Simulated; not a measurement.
An input:

Input:
```yaml
crystal:
  lattice:
    - [0.0, 2.52586, 2.52586]
    - [2.52586, 0.0, 2.52586]
    - [2.52586, 2.52586, 0.0]
  atoms:
    - { symbol: Ga, position: [0.0, 0.0, 0.0] }
    - { symbol: P, position: [0.5, 0.5, 0.5] }
kpoints:
  mp_grid: { grid: [8, 8, 8] }
hamiltonian:
  xc: r2scan
  pseudopotentials: { kind: paw }
scf:
  occupations: { method: gaussian, width: 0.05 }
relax:
  f_tol: 0.02
  max_steps: 150
  cell: {}
output: { eigenvalues: true }
```

Task: How many symmetry operations and irreducible k-points will the run report?

Result: 48 operations, 29 of 512 k-points.

Task: With a cutoff of 500 eV, how many plane waves at Γ?

Result: 869.

It took very roughly 11 core-seconds on shared server cores.

Space group Fm-3m (rock salt). The start of the workflow was typed in or built on a structure type; neither database checked (COD, Materials Project) lists it. It is not the phase usual at ambient conditions (space group No. 216). Symmetry was held in the r²SCAN relaxation; its stability against distortions is not shown here.

Potentials: the later of the program's two PAW sets.

The program is a plane-wave DFT code.
